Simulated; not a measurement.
## Property card for MgSe

MgSe:
```yaml
crystal:
  lattice:
    - [4.22189, 0.00000, 0.00000]
    - [-2.11095, 3.65627, 0.00000]
    - [0.00000, 0.00000, 6.81468]
  atoms:
    - { symbol: Mg, position: [0.66667, 0.33333, 0.49819] }
    - { symbol: Mg, position: [0.33333, 0.66667, 0.99819] }
    - { symbol: Se, position: [0.66667, 0.33333, 0.87681] }
    - { symbol: Se, position: [0.33333, 0.66667, 0.37681] }
```

Space group P6_3mc (No. 186), wurtzite; conventional cell a = b = 4.222 Å, c = 6.815 Å, α = β = 90.00°, γ = 120.00°.

Method: plane-wave PAW r²SCAN. The cell and atoms are relaxed at this level. Other levels are named where they apply.

**Cell and energy**

```yaml
volume_per_atom: 26.30 Å³
density: 3.26 g/cm³
Formation energy from the elements (no fitted shifts): -1.47 eV/atom
```

**Electronic structure**

```yaml
band_gap: 3.35 eV (direct)
valence_band_maximum: at Γ
conduction_band_minimum: at Γ
electron_effective_mass: 0.21, 0.22, 0.22 mₑ (principal values)
Electron effective mass with spin–orbit coupling: 0.21, 0.22, 0.22 mₑ (principal values)
hole_effective_mass: 0.21, 3.3, 3.3 mₑ (principal values)
HSE06 gap on the r²SCAN cell: 3.64 eV
Gap with spin–orbit coupling: 3.25 eV
```

**Mechanics**

```yaml
Bulk modulus (Birch–Murnaghan fit): 495 kbar
Pressure derivative B′: 4.0
```

**Charges**

```yaml
bader_charges: Mg +1.65, Se -1.65 e
```

The workflow started from a Materials Project entry (that database holds measured and hypothetical structures alike); the Crystallography Open Database copy checked does not list it. COD files the formula under space group No. 225. Whether it is the stable phase at ambient conditions was not checked. The r²SCAN relaxation kept the symmetry of its start; its stability against distortions is not shown here. The references are the lowest solids computed at this level, not always the standard phases. Spin–orbit coupling is left out wherever it is not named.

Potentials: the later of the program's two PAW sets.
